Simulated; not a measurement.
Task: A sheet of Ge3H (diamond (111) sheet of 3 bilayers, P-3m1 in the vacuum cell, 8 atoms) is relaxed with the unnamed program at the r²SCAN+D4 level (PAW). What in-plane lattice and thickness result?

Result: a = 3.998 Å; 10.34 Å between the outermost nuclei.

Band gap: 0.83 eV (direct). Ionisation potential (Kohn–Sham): 4.56 eV. Electron affinity (Kohn–Sham): 3.73 eV. Electron effective mass, in the valley at Γ: 0.078 mₑ. Hole effective mass, in the valley at Γ: band 1: 0.61 mₑ; band 2: 0.054 mₑ. Hole effective mass with spin–orbit coupling, in the valley at Γ: 0.090 mₑ. Gap with spin–orbit coupling: 0.74 eV. HSE06 ionisation potential: 4.73 eV. Bader charges: Ge 0.00 to +0.32, H -0.31 e.

The layer was typed in or built on a layer type; whether it exists free-standing was not checked. Symmetry was held in the r²SCAN+D4 relaxation; whether a distortion lowers the energy is not shown. Spin–orbit coupling is left out wherever it is not named.

Potentials: the later of the program's two PAW sets.
